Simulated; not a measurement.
In PBE in a plane-wave PAW code, HfGeSe in the tetragonal phase (P4/nmm; Hf on 2c, Ge on 2a, Se on 2c) relaxes to a = 3.728 Å, c = 8.246 Å. Its formation energy from the elements is -0.93 eV/atom, with no fitted shifts.

Electronic character: metallic (no gap).

The first step of the workflow began from a Materials Project structure, measured or hypothetical; the Crystallography Open Database files this formula in space group No. 129, but the cells were not matched. Whether it is the stable phase at ambient conditions was not checked. Symmetry was held in the PBE relaxation; whether a distortion lowers the energy is not shown. No spin polarisation was allowed. The references are the lowest solids computed at this level, not always the standard phases. Spin–orbit coupling is left out wherever it is not named.

Potentials: the later of the program's two PAW sets.
